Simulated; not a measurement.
Ru$_{2}$C:
```yaml
crystal:
  lattice:
    - [3.76197, 0.00000, 0.00000]
    - [0.00000, 3.76197, 0.00000]
    - [0.00000, 0.00000, 4.79848]
  atoms:
    - { symbol: Ru, position: [0.00000, 0.00000, 0.00000] }
    - { symbol: Ru, position: [0.50000, 0.50000, 0.00000] }
    - { symbol: Ru, position: [0.50000, 0.00000, 0.41581] }
    - { symbol: Ru, position: [0.00000, 0.50000, 0.58419] }
    - { symbol: C, position: [0.50000, 0.00000, 0.81723] }
    - { symbol: C, position: [0.00000, 0.50000, 0.18277] }
```

Relaxed with PBEsol. Special points in fractions of this cell's reciprocal vectors: Γ (0.000, 0.000, 0.000); X (0.000, 0.500, 0.000); M (0.500, 0.500, 0.000); Z (0.000, 0.000, 0.500); R (0.000, 0.500, 0.500); A (0.500, 0.500, 0.500).

**Question.** List the band energies nearest the Fermi level at these points for DFT-PBEsol with spin–orbit coupling with PAW potentials.

**Answer.** In eV from the Fermi level; about four levels below and three above (degenerate sets whole), none deeper than 8.9 eV; points with the same levels are listed once.

```csv
k,below,above
Γ,-0.17 -0.17 -0.10 -0.10,0.10 0.10 0.19 0.19
X,-0.73 -0.73 -0.73 -0.73,0.44 0.44 0.44 0.44
M,-0.20 -0.20 -0.20 -0.20,1.67 1.67 1.67 1.67
Z,-1.94 -1.94 -0.44 -0.44,1.12 1.12 1.25 1.25
R,-0.12 -0.12 -0.12 -0.12,1.01 1.01 1.01 1.01
A,-1.03 -1.03 -1.03 -1.03,0.20 0.20 0.20 0.20
```

Space group P4/nmm. A made-up cell: these elements were put on the sites of a structure type; neither database checked (COD, Materials Project) lists it. Whether it is the stable phase at ambient conditions was not checked. The PBEsol relaxation kept the symmetry of its start; its stability against distortions is not shown here. The run is not spin-polarised.

Potentials: the earlier of the program's two PAW sets. The files were generated under PBE; for other functionals the program regenerates the frozen cores, and for LDA and PBEsol the local potential too.
